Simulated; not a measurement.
Input file for the program:

Input:
```yaml
crystal:
  lattice:
    - [-2.1099875376, 2.1099875376, 2.1099875376]
    - [2.1099875376, -2.1099875376, 2.1099875376]
    - [2.1099875376, 2.1099875376, -2.1099875376]
  atoms:
    - { symbol: Na, position: [0.0, 0.0, 0.0] }
kpoints:
  mp_grid: { grid: [14, 14, 14] }
  band_path:
    path:
      - [[0.0, 0.0, 0.0], [0.5, -0.5, 0.5], [0.0, 0.0, 0.5], [0.0, 0.0, 0.0], [0.25, 0.25, 0.25], [0.5, -0.5, 0.5]]  # Γ-H-N-Γ-P-H
      - [[0.25, 0.25, 0.25], [0.0, 0.0, 0.5]]  # P-N
    npoints: 18
hamiltonian:
  xc: r2scan
  dispersion: d4
  pseudopotentials: { kind: paw }
scf:
  n_extra_bands: 8
  convergence: { dr2_threshold: 0.0000000001 }
  occupations: { method: gaussian, width: 0.1 }
checkpoint: { write: metal.run }
output:
  forces: true
  stress: true
  eigenvalues: true
  cutoff_correction: 700 eV
  dos:
    e_range: [-15.0, 12.0]
    de: 0.05
    nscf_kmesh: { grid: [21, 21, 21] }
    projected: { site_lists: { cell: [Na] } }
```

Output (shortened):

```
Pseudopotential: Na, paw, valence charge 9
Functional definition: r2SCAN
Crystal: 1 atoms, lattice volume = 37.575 Å³
Basis set: ecut = 500 eV, 959 PW (Γ), exchange–correlation on 108×108×108 points (64 copies of the dense FFT grid, shifted against one another)
Bands: 13, of which v1, the nominal top of the filled ones, is band 5 counted from 1 (4 counted from 0)
Symmetry: 48 space group operations
Space group: Im-3m (ITA 229), of the structure as read, at distance tolerance 3.3e-5 Å
k-points: 104 of 2744
SCF iter   1: F=—  HF=-1488.624781 eV  |F-HF|=—  |Δ(HF+E_count)|=         —  Δρ=7.17e-3  dr2=8.57e-3  dr2_τ=1.19e-4  ethr=1.77e-3  ⟨swp⟩=5.3  Hψ=7820  notcnv=0  defer=106
preconditioner: auto → Kerker (q_TF=auto, 2.150 Å⁻¹)
SCF iter   2: F=—  HF=-1488.619635 eV  |F-HF|=—  |Δ(HF+E_count)|=   5.15e-3  Δρ=2.38e-3  dr2=1.11e-3  dr2_τ=3.04e-4  ethr=9.52e-5  ⟨swp⟩=2.4  Hψ=3182  notcnv=0  defer=285
SCF iter   3: F=—  HF=-1488.619852 eV  |F-HF|=—  |Δ(HF+E_count)|=   2.17e-4  Δρ=6.23e-4  dr2=8.02e-5  dr2_τ=1.84e-5  ethr=1.23e-5  ⟨swp⟩=2.0  Hψ=1529  notcnv=0  defer=285
SCF iter   4: F=—  HF=-1488.619984 eV  |F-HF|=—  |Δ(HF+E_count)|=   1.32e-4  Δρ=7.12e-5  dr2=1.96e-6  dr2_τ=2.62e-7  ethr=8.91e-7  ⟨swp⟩=2.0  Hψ=1272  notcnv=0  defer=285
SCF iter   5: F=—  HF=-1488.619987 eV  |F-HF|=—  |Δ(HF+E_count)|=   2.79e-6  Δρ=2.05e-5  dr2=2.70e-7  dr2_τ=2.46e-8  ethr=2.18e-8  ⟨swp⟩=1.5  Hψ=1117  notcnv=0  defer=285
SCF iter   6: F=—  HF=-1488.619986 eV  |F-HF|=—  |Δ(HF+E_count)|=   8.01e-7  Δρ=5.19e-6  dr2=6.45e-9  dr2_τ=1.00e-9  ethr=3.00e-9  ⟨swp⟩=2.4  Hψ=1407  notcnv=0  defer=285
SCF iter   7: F=—  HF=-1488.619986 eV  |F-HF|=—  |Δ(HF+E_count)|=   8.59e-9  Δρ=8.59e-7  dr2=1.47e-10  dr2_τ=1.79e-11  ethr=7.17e-11  ⟨swp⟩=2.5  Hψ=1532  notcnv=0  defer=285
SCF iter   8: F=-1488.619986 eV  HF=-1488.619986 eV  |F-HF|=4.55e-13  |Δ(HF+E_count)|=  3.71e-10  Δρ=1.10e-7  dr2=3.44e-12  dr2_τ=4.05e-13  ethr=1.11e-12  ⟨swp⟩=7.6  Hψ=5100  notcnv=0
SCF 1 converged in 8 iterations: F = -1488.619986 eV  dr2 = 3.44e-12
NSCF: frozen V_eff on 110 k-points
NSCF: frozen V_eff on 286 k-points
SCF converged after 8 iterations
Free energy (F): -1488.619986 eV
Harris-Foulkes:  -1488.619986 eV  (|F-HF|=4.55e-13)
Internal energy: -1488.617008 eV  (E = F + TS)
E sigma→0 (E₀):  -1488.618497 eV
Entropy (-TS):   -0.002977 eV (-2.977 meV/atom)
Estimated correction to a cutoff of 700 eV: -0.000487 eV
Fermi energy:    1.675176 eV
--- Per-component energies (eV) ---
  E_band       = -252.697392
  E_kinetic    = 120.115179
  E_local      = -1449.540151  (includes V_loc(G=0)·N_el)
  E_nonlocal   = 115.899010
  E_hartree    = 531.348574
  E_xc         = -35.728039
  E_vxc        = -53.768713  (∫ρ·V_xc dr)
  E_paw        = -267.751622  (= ΣΔE_a)
  E_vpaw       = -52.944254  (= ΣTr[D̂ρ^β])
  E_aug_tail   = -0.000001  (compensation charges beyond the density's cutoff)
  E_vtau       = 4.844364  (kinetic-family band-sum trace: ∫τ·v_τ [+ j·A + Jᵃ·Aᵃ] dr)
  E_ewald      = -502.929202
  E_disp       = -0.004490  (pairwise vdW)
  E_core_change = -0.026267  (= ΣΔE_core)
  E_smearing   = -0.002977  (= −TS)
  E_closure    = 0.000000  (closes the sum)
  Σ components = -1488.619986   (vs F -1488.619986, Δ=0.00e0)
  [band-id]    e_kinetic+e_local+e_nonlocal+2·e_hartree+e_vxc+e_vpaw+e_augmentation_tail+e_vtau = -252.697418   (vs E_band -252.697392, Δ=-2.55e-5)
--- Forces (eV/Å), atoms counted from 1 ---
  atom   1  Na     0.00000000     0.00000000     0.00000000
  max |Σ_I F_I| component: 0.0 eV/Å
--- Stress (GPa, compression-positive) ---
        0.000146       0.000000       0.000000
        0.000000       0.000146       0.000000
        0.000000       0.000000       0.000146
  P = ⅓ Tr σ = 0.0001 GPa (0.001 kbar)
--- Band table (eV; the first three rows and the last of 104) ---
  k-point 0: bands = ["-53.8241", "-24.2179", "-24.2179", "-24.2179", "-1.7667", "14.2330", "14.2330", "14.2330", "15.3712", "15.3712", "15.8711", "15.8711", "15.8711"]
  k-point 1: bands = ["-53.8240", "-24.2197", "-24.2185", "-24.2179", "-1.6714", "12.9830", "13.6030", "13.9120", "14.5875", "14.7886", "16.3435", "16.5162", "16.6870"]
  k-point 2: bands = ["-53.8238", "-24.2245", "-24.2201", "-24.2179", "-1.3865", "10.9882", "12.6857", "13.3117", "13.7068", "14.5330", "16.5647", "16.6319", "18.1620"]
  k-point 103: bands = ["-53.8208", "-24.2430", "-24.2430", "-24.2430", "6.4445", "6.4445", "6.9608", "6.9608", "6.9608", "10.5175", "22.5787", "22.5787", "22.5787"]
```

Cost: very roughly 15 core-seconds on shared cores.

The cell was relaxed with r²SCAN+D4 under the symmetry of its start. The pairwise dispersion correction was not fitted to metals.

Potentials: the later of the program's two PAW sets.

The program is a plane-wave DFT code.
